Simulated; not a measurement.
**How far is this HfH₃ from the hull?**

These are results of DFT PBE, scalar-relativistic, plane waves, PAW, not measurements. All cells share a 420 eV cutoff and Γ-centred k meshes spaced at most about 0.3 Å⁻¹ (about 0.25 or finer for metals, 2π included). No spin polarisation.

Energies over the elements count from the elements' standard structures at the same level (H₂ as a molecule), with no fitted energy shifts.

Temperature and zero-point effects are left out. Weakly bound directions are ill-defined at this level, which has no dispersion term (HfH3 Cmm2). These runs have no spin–orbit coupling, which can matter for Hf. With hydrogen, zero-point motion can shift formation energies by some tens of meV/atom.

The competitors are the elements and 2 reference phases of this chemical system (from databases or known types: HfH2, HfH3), relaxed at the same level; other known phases may be missing.

The candidate was reached from: random cell.

```
CELL_PARAMETERS angstrom
1.58643 -2.56091 0.00000
1.58643 2.56091 0.00000
0.00000 0.00000 6.24941
ATOMIC_POSITIONS crystal
Hf 0.00000 0.00000 0.35581
H 0.13204 0.13204 0.03691
H 0.86796 0.86796 0.03691
H 0.50000 0.50000 0.55639
```

Q: Into what would it decompose?

A: Its formation energy is 0.234 eV/atom. The lowest competing mixture at this composition is this:

| phase | space group | source | share of atoms | ΔE_f (eV/atom) |
| --- | --- | --- | --- | --- |
| H₂ gas | - | element | 0.2500 | 0.000 |
| HfH2 | I4/mmm (No. 139) | COD | 0.7500 | -0.473 |

The mixture lies at -0.355 eV/atom, and the candidate lies 0.59 eV/atom above it. The candidate matches no cell in the subsets of the Crystallography Open Database and the Materials Project at hand. Such a cell could exist only far from equilibrium. It holds H–H pairs (shortest 0.84 Å).
